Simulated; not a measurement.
NbGe₂P₄:
```
CELL_PARAMETERS angstrom
      3.59118     0.00000     0.00000
     -1.79559     3.11005     0.00000
      0.00000     0.00000    45.00000
ATOMIC_POSITIONS crystal
  P  0.33333 0.66667 0.39380
  Ge 0.66667 0.33333 0.41688
  P  0.66667 0.33333 0.46806
  Nb 0.00000 0.00000 0.50000
  P  0.66667 0.33333 0.53194
  Ge 0.66667 0.33333 0.58312
  P  0.33333 0.66667 0.60620
```
The layer is periodic in x and y and isolated along z.

Relaxed with r²SCAN+D4.

All from the unnamed program at the r²SCAN+D4 level (PAW), unless another level is named. Give the electronic character.

metallic.

Give the work function.

5.54 eV.

Space group P-6m2 (MA2Z4 (prismatic core, outer Z over the empty site)-type). The layer was typed in or built on a layer type; whether it exists free-standing was not checked. The cell was relaxed with r²SCAN+D4 under the symmetry of its start; whether a distortion lowers the energy is not shown. The workflow began spin-polarised and lost its moments. The cell computed holds one magnetic atom, so no antiferromagnetic order was within reach.

Potentials: the later of the program's two PAW sets.
